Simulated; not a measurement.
Relaxed-ion elastic tensor of CeO2 (fluorite, Fm-3m) in GPa (Voigt order), the unnamed program at the LDA level (PAW); density 7.43 g/cm³, 12.82 Å³ per atom.

|  | 1 | 2 | 3 | 4 | 5 | 6 |
|---|---|---|---|---|---|---|
| 1 | 377 | 121 | 121 | 0.0 | 0.0 | 0.0 |
| 2 | 121 | 377 | 121 | 0.0 | 0.0 | 0.0 |
| 3 | 121 | 121 | 377 | 0.0 | 0.0 | 0.0 |
| 4 | 0.0 | 0.0 | 0.0 | 67.9 | 0.0 | 0.0 |
| 5 | 0.0 | 0.0 | 0.0 | 0.0 | 67.9 | 0.0 |
| 6 | 0.0 | 0.0 | 0.0 | 0.0 | 0.0 | 67.9 |

Question: Is the crystal mechanically stable?

Answer: Yes: the smallest eigenvalue of C is 67.9 GPa.

Question: Work out the Voigt, Reuss and Hill averages.

Answer: K_V = 206, K_R = 206, K_H = 206; G_V = 92.1, G_R = 83.7, G_H = 87.9 GPa.

Question: Give Young's modulus, Poisson's ratio, Pugh's ratio and the universal anisotropy index.

Answer: E = 9KG/(3K + G) = 231 GPa; ν = 0.31; K/G = 2.35 (ductile by the Pugh limit of 1.75); A_U = 5G_V/G_R + K_V/K_R − 6 = 0.50.

Question: Estimate the sound speeds and the Debye temperature.

Answer: v_l = √((K + 4G/3)/ρ) = 6600 m/s, v_t = √(G/ρ) = 3440 m/s, mean 3850 m/s; Θ = (h/k)(3n/4πV)^(1/3) v_m = 490 K.

Question: Give the Zener ratio and Young's modulus along [100], [110] and [111].

Answer: A = 2C44/(C11 − C12) = 0.53; 1/E = S11 − 2(S11 − S12 − S44/2)Γ with Γ = 0, 1/4, 1/3 gives 319, 205, 184 GPa.

Question: Solve the Christoffel equation for the three sound speeds along [100], [110], [111].

Answer: Eigenvalues of C_ijkl n_j n_l equal ρv². In km/s, slowest first: [100] 3.02, 3.02, 7.13; [110] 3.02, 4.16, 6.53; [111] 3.82, 3.82, 6.32.

The cell was relaxed with LDA under the symmetry of its start; phonons on a q-mesh show no instability. The run is not spin-polarised. The 4f shell is in the valence. No Hubbard U is applied. Scalar-relativistic: spin–orbit coupling is off unless named, which matters more the heavier the elements.

Potentials: the later of the program's two PAW sets.
